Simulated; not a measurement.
AlFe$_{3}$:
```xyz
4
Lattice="3.6434 0.0000 0.0000 0.0000 3.6434 0.0000 0.0000 0.0000 3.6434" Properties=species:S:1:pos:R:3 pbc="T T T"
Al     0.0000     0.0000     0.0000
Fe     0.0000     1.8217     1.8217
Fe     1.8217     0.0000     1.8217
Fe     1.8217     1.8217     0.0000
```
The run started spin-polarised and ended ferromagnetic.

Relaxed with r²SCAN. Special points in fractions of this cell's reciprocal vectors: Γ (0.000, 0.000, 0.000); X (0.000, 0.500, 0.000); M (0.500, 0.500, 0.000); R (0.500, 0.500, 0.500).

List the band energies nearest the Fermi level at these points for r²SCAN (plane waves, PAW).

In eV from the Fermi level; about four levels below and three above (degenerate sets whole), none deeper than 8.9 eV; … stands for higher levels left out; points with the same levels are listed once.

| k | below | above |
|---|---|---|
| Γ ↑ | -1.40 -0.77 -0.77 -0.77 | 0.61 0.61 0.61 |
| X ↑ | -2.29 -2.29 -1.93 -0.77 | 5.17 5.17 5.45 5.45 |
| M ↑ | -2.38 -2.17 -1.82 -1.62 | 0.21 0.21 7.76 |
| R ↑ | -1.12 -1.12 -1.12 -0.34 | 2.81 … |
| Γ ↓ | -2.88 -2.88 -2.27 -2.27 -2.27 | 0.30 0.30 0.30 |
| X ↓ | -1.78 -1.51 -0.88 -0.88 | 0.29 0.32 0.91 0.91 |
| M ↓ | -1.06 -1.06 -0.67 -0.67 | 0.72 1.05 1.15 |
| R ↓ | -0.77 -0.31 -0.31 -0.31 | 1.51 1.51 1.51 1.51 1.51 |

Space group Pm-3m (Cu3Au type). The workflow started from a Materials Project entry (that database holds measured and hypothetical structures alike); the Crystallography Open Database copy checked does not list it. With Al and Fe taken as one species the cell has the higher symmetry Fm-3m, so it may be an ordered model of a mixed-site phase. Whether it is the stable phase at ambient conditions was not checked. Symmetry was held in the r²SCAN relaxation; its stability against distortions is not shown here. The final state is ferromagnetic, chosen from 4 collinear starts compared on coarse meshes (ties went to the first, and starts can fall back to one state), not a proven ground state. Other orbital occupations within this spin state were not tried. For itinerant 3d metals, meta-GGAs of the SCAN family and hybrids are commonly reported to give too large moments.

Potentials: the later of the program's two PAW sets.
